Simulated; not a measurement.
AlCo (nearly CsCl type, P4/mmm) under volume change, r²SCAN (plane waves, PAW), shape and atoms relaxed at each volume.

| V (Å³/atom) | E − E(relaxed) (meV/atom) | P (GPa) |
|---|---|---|
| 10.311 | 63.1 | 21.51 |
| 10.651 | 26.5 | 13.18 |
| 10.991 | 6.3 | 6.08 |
| 11.331 | 0.0 | 0.02 |
| 11.671 | 5.5 | -5.05 |
| 12.011 | 20.7 | -9.16 |
| 12.351 | 43.9 | -12.63 |

What does a third-order Birch–Murnaghan fit give for V₀, B₀ and B′?

V₀ = 11.33 Å³/atom, B₀ = 182 GPa, B′ = 4.8.

The cell lies within 0.08 Å of space group Pm-3m (CsCl type), and the lower symmetry comes from the spin order. Symmetry was held in the r²SCAN relaxation, as lowered by the spin order. Magnetic state: antiferromagnetic, chosen from 3 collinear starts compared on coarse meshes (ties went to the first, and starts can fall back to one state), not a proven ground state. Real, well-ordered AlCo is cubic and has no magnetic order, so the moments and the tetragonal distortion are r²SCAN's prediction, and the fit holds for that state. Other orbital occupations within this spin state were not tried.

Potentials: the later of the program's two PAW sets.
